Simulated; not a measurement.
The relaxed structure here is a generated cell of WSe2: the first start was made by placing the elements on the sites of a structure type, and the end was not matched to a known phase here, so it may be hypothetical. Known forms of WSe2 include space group No. 194.

One stationary structure of WSe2. Calculation: PBEsol (plane waves to 420 eV, PAW, scalar-relativistic).

```cif
data_Se8W4
_chemical_formula_sum 'W4 Se8'
_space_group_name_H-M_alt 'P 1'
_space_group_IT_number 1
_cell_length_a 6.17140
_cell_length_b 6.17140
_cell_length_c 6.17140
_cell_angle_alpha 90.000
_cell_angle_beta 90.000
_cell_angle_gamma 90.000
loop_
_space_group_symop_operation_xyz
  'x, y, z'
loop_
_atom_site_label
_atom_site_type_symbol
_atom_site_fract_x
_atom_site_fract_y
_atom_site_fract_z
_atom_site_occupancy
W1 W 0.00000 0.00000 0.00000 1
W2 W 0.50000 0.50000 0.00000 1
W3 W 0.00000 0.50000 0.50000 1
W4 W 0.50000 0.00000 0.50000 1
Se1 Se 0.36146 0.36146 0.36146 1
Se2 Se 0.86146 0.13854 0.63854 1
Se3 Se 0.63854 0.86146 0.13854 1
Se4 Se 0.13854 0.63854 0.86146 1
Se5 Se 0.63854 0.63854 0.63854 1
Se6 Se 0.13854 0.86146 0.36146 1
Se7 Se 0.36146 0.13854 0.86146 1
Se8 Se 0.86146 0.36146 0.13854 1
```

Find the space group and the Wyckoff positions (tolerance 0.01 Å).

Space group Pa-3 (No. 205); a = b = c = 6.1714 Å, α = β = γ = 90.00°

| atom | site | symmetry | x | y | z |
|---|---|---|---|---|---|
| W | 4a | .-3. | 0.0000 | 0.0000 | 0.0000 |
| Se | 8c | .3. | 0.3615 | 0.3615 | 0.3615 |

Give the shortest distances between elements (the closest pairs, up to four, under 3.6 Å).

Se–W 2.54 Å; Se–Se 2.96 Å.

The volume per atom is 19.59 Å³, the density comes out as 9.66 g/cm³ and the band gap comes out as zero (metallic). The density of states at the Fermi level comes out as about 0.80 states/eV/atom (0.05 eV Fermi–Dirac broadening, 6×6×6 k-mesh). The magnetic moment is net 0.39 μB/atom, ferromagnetic.

Spin state reached: ferromagnetic (net 0.39 μB/atom); other spin orders were not run from this start.

The run could not lose the symmetry of its start, so the end can be a saddle point.
